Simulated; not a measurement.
A run. Input:

Input:
```yaml
crystal:
  lattice:
    - [0.0, 3.0031137945, 3.0031137945]
    - [3.0031137945, 0.0, 3.0031137945]
    - [3.0031137945, 3.0031137945, 0.0]
  atoms:
    - { symbol: Li, position: [0.25, 0.25, 0.25] }
    - { symbol: Li, position: [0.75, 0.75, 0.75] }
    - { symbol: Se, position: [0.0, 0.0, 0.0] }
kpoints:
  mp_grid: { grid: [8, 8, 8] }
  band_path:
    path:
      - [[0.0, 0.0, 0.0], [0.5, 0.0, 0.5], [0.625, 0.25, 0.625]]  # Γ-X-U
      - [[0.375, 0.375, 0.75], [0.0, 0.0, 0.0], [0.5, 0.5, 0.5], [0.5, 0.25, 0.75], [0.5, 0.0, 0.5]]  # K-Γ-L-W-X
      - [VBM, CBM]
    npoints: 18
basis: { xc_grid: 2 }
hamiltonian:
  xc: pbe
  pseudopotentials: { kind: paw }
scf:
  n_extra_bands: 8
  convergence: { dr2_threshold: 0.0000000001 }
  occupations: { method: fixed }
checkpoint: { write: static.run }
output:
  forces: true
  stress: true
  eigenvalues: true
  cutoff_correction: 700 eV
  dos:
    e_range: [-15.0, 12.0]
    de: 0.05
    nscf_kmesh: { grid: [12, 12, 12] }
    projected: { site_lists: { cell: [Li, Se] } }
```

Output (shortened):

```
Pseudopotential: Li, paw, valence charge 3
Pseudopotential: Se, paw, valence charge 16
Functional definition: PBE
Crystal: 3 atoms, lattice volume = 54.168 Å³
Basis set: ecut = 420 eV, 1067 PW (Γ), exchange–correlation on 60×60×60 points (8 copies of the dense FFT grid, shifted against one another)
Bands: 19, of which v1, the nominal top of the filled ones, is band 11 counted from 1 (10 counted from 0)
Symmetry: 48 space group operations
Space group: Fm-3m (ITA 225), of the structure as read, at distance tolerance 3.8e-5 Å
k-points: 29 of 512
SCF iter   1: F=—  HF=-5882.266238 eV  |F-HF|=—  |Δ(HF+E_count)|=         —  Δρ=4.38e-4  dr2=9.77e-5  ethr=1.77e-3  ⟨swp⟩=4.0  Hψ=2144  notcnv=0  defer=130
preconditioner: auto → none
SCF iter   2: F=—  HF=-5882.266175 eV  |F-HF|=—  |Δ(HF+E_count)|=   6.30e-5  Δρ=3.52e-4  dr2=1.12e-4  ethr=4.44e-7  ⟨swp⟩=2.0  Hψ=1166  notcnv=0  defer=168
SCF iter   3: F=—  HF=-5882.266141 eV  |F-HF|=—  |Δ(HF+E_count)|=   3.40e-5  Δρ=1.67e-4  dr2=2.20e-5  ethr=4.44e-7  ⟨swp⟩=2.9  Hψ=760  notcnv=0  defer=129
SCF iter   4: F=—  HF=-5882.266146 eV  |F-HF|=—  |Δ(HF+E_count)|=   5.60e-6  Δρ=6.64e-5  dr2=3.55e-6  ethr=9.98e-8  ⟨swp⟩=2.0  Hψ=792  notcnv=0  defer=131
SCF iter   5: F=—  HF=-5882.266144 eV  |F-HF|=—  |Δ(HF+E_count)|=   1.88e-6  Δρ=3.15e-5  dr2=7.94e-7  ethr=1.61e-8  ⟨swp⟩=2.0  Hψ=586  notcnv=0  defer=81
SCF iter   6: F=—  HF=-5882.266145 eV  |F-HF|=—  |Δ(HF+E_count)|=   5.14e-7  Δρ=1.31e-5  dr2=1.40e-7  ethr=3.61e-9  ⟨swp⟩=2.4  Hψ=679  notcnv=0  defer=81
SCF iter   7: F=—  HF=-5882.266145 eV  |F-HF|=—  |Δ(HF+E_count)|=   6.37e-8  Δρ=3.40e-6  dr2=9.51e-9  ethr=6.38e-10  ⟨swp⟩=2.5  Hψ=664  notcnv=0  defer=81
SCF iter   8: F=—  HF=-5882.266145 eV  |F-HF|=—  |Δ(HF+E_count)|=   4.70e-9  Δρ=5.85e-7  dr2=2.83e-10  ethr=4.32e-11  ⟨swp⟩=2.6  Hψ=712  notcnv=0  defer=81
SCF iter   9: F=-5882.266145 eV  HF=-5882.266145 eV  |F-HF|=5.46e-12  |Δ(HF+E_count)|=  1.46e-10  Δρ=8.22e-8  dr2=5.62e-12  ethr=1.00e-12  ⟨swp⟩=9.0  Hψ=2660  notcnv=0
SCF 1 converged in 9 iterations: F = -5882.266145 eV  dr2 = 5.62e-12
NSCF: frozen V_eff on 16 k-points
NSCF: frozen V_eff on 16 k-points
NSCF: frozen V_eff on 16 k-points
NSCF: frozen V_eff on 5 k-points
NSCF: frozen V_eff on 5 k-points
NSCF: frozen V_eff on 5 k-points
NSCF: frozen V_eff on 5 k-points
NSCF: frozen V_eff on 5 k-points
NSCF: frozen V_eff on 3 k-points
NSCF: frozen V_eff on 129 k-points
NSCF: frozen V_eff on 72 k-points
SCF converged after 9 iterations
Free energy (F): -5882.266145 eV
Harris-Foulkes:  -5882.266145 eV  (|F-HF|=5.46e-12)
Internal energy: -5882.266145 eV  (E = F + TS)
E sigma→0 (E₀):  -5882.266145 eV
Estimated correction to a cutoff of 700 eV: -0.000717 eV
Fermi energy:    3.400774 eV
--- Per-component energies (eV) ---
  E_band       = -590.258879
  E_kinetic    = 164.168733
  E_local      = -3020.835491  (includes V_loc(G=0)·N_el)
  E_nonlocal   = -662.862657
  E_hartree    = 1431.354845
  E_xc         = -127.112814
  E_vxc        = -127.760604  (∫ρ·V_xc dr)
  E_paw        = -1952.992638  (= ΣΔE_a)
  E_vpaw       = 194.322033  (= ΣTr[D̂ρ^β])
  E_aug_tail   = -0.000436  (compensation charges beyond the density's cutoff)
  E_ewald      = -1713.985686
  E_smearing   =  0.000000  (= −TS)
  E_closure    =  0.000000  (closes the sum)
  Σ components = -5882.266145   (vs F -5882.266145, Δ=0.00e0)
  [band-id]    e_kinetic+e_local+e_nonlocal+2·e_hartree+e_vxc+e_vpaw+e_augmentation_tail = -590.258733   (vs E_band -590.258879, Δ=1.46e-4)
--- Forces (eV/Å), atoms counted from 1 ---
  atom   1  Li     0.00000000     0.00000000     0.00000000
  atom   2  Li     0.00000000     0.00000000     0.00000000
  atom   3  Se     0.00000000     0.00000000     0.00000000
  max |Σ_I F_I| component: 1.85e-17 eV/Å
--- Stress (GPa, compression-positive) ---
        0.002547       0.000000       0.000000
        0.000000       0.002547       0.000000
        0.000000       0.000000       0.002547
  P = ⅓ Tr σ = 0.0025 GPa (0.025 kbar)
--- Band table (eV; the first three rows and the last of 29) ---
  k-point 0: bands = ["-42.1850", "-42.1850", "-42.1850", "-42.1809", "-42.1809", "-41.2990", "-41.2752", "-7.9902", "3.4008", "3.4008", "3.4008", "6.7786", "9.0289", "9.0289", "9.0289", "14.0042", "14.0042", "14.3223", "14.3223"]
  k-point 1: bands = ["-42.1851", "-42.1850", "-42.1850", "-42.1809", "-42.1809", "-41.2980", "-41.2759", "-7.9418", "2.7503", "3.3091", "3.3091", "7.2693", "9.2573", "9.2573", "9.3897", "12.7941", "12.7941", "14.4195", "16.1153"]
  k-point 2: bands = ["-42.1855", "-42.1850", "-42.1850", "-42.1809", "-42.1809", "-41.2952", "-41.2781", "-7.8190", "1.6474", "3.1121", "3.1121", "7.9216", "9.5695", "9.5695", "10.2832", "12.4414", "12.4414", "14.7690", "18.0669"]
  k-point 28: bands = ["-42.1856", "-42.1856", "-42.1848", "-42.1809", "-42.1808", "-41.2858", "-41.2858", "-7.5110", "1.5045", "1.5045", "1.6536", "8.5554", "9.7850", "11.4331", "11.4331", "14.4662", "14.4662", "15.4229", "17.1741"]
```

Cost: about 11 core-seconds (a rough figure) on shared cores.

The PBE relaxation kept the symmetry of its start. Spin–orbit coupling is left out wherever it is not named.

Potentials: the later of the program's two PAW sets.

The program is a plane-wave DFT code.
